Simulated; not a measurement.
In2O3 (corundum, R-3c) at seven volumes, DFT-r²SCAN with PAW potentials, shape and atoms relaxed at each. One row is withheld.

```csv
V (Å³/atom),P (GPa),gap on the k-mesh (eV)
11.609,19.53,2.36
11.992,12.09,2.18
12.375,5.61,2.00
12.758,0.00,1.80
13.140,-4.81,1.60
13.523,-8.92,1.41
13.906,?,?
```

### Question
Fit the shown pressures and predict the withheld one.

### Answer
Third-order Birch–Murnaghan: P = (3/2)B₀(x^(7/2) − x^(5/2))[1 + (3/4)(B′ − 4)(x − 1)] with x = (V₀/V)^(2/3). Least squares on the six rows gives V₀ = 12.760 Å³/atom, B₀ = 172.3 GPa, B′ = 3.87. At V = 13.906, x = 0.9443 and P = -12.55 GPa. The run itself gave -12.41 GPa.

### Question
Do the same for the gap.

### Answer
A parabola in y = ln(V/V₀) gives E_g = 1.80 + (-6.5)y + (-6)y² eV; at y = 0.0860 that is 1.20 eV. The run gave 1.22 eV.

The first step of the workflow began from a Materials Project structure, measured or hypothetical; the Crystallography Open Database files this formula in space group No. 167, but the cells were not matched. It is not the phase usual at ambient conditions (space group No. 206). The cell was relaxed with r²SCAN under the symmetry of its start; its stability against distortions is not shown here. Spin–orbit coupling is left out wherever it is not named.

Potentials: the earlier of the program's two PAW sets. The files were generated under PBE; for other functionals the program regenerates the frozen cores, and for LDA and PBEsol the local potential too.
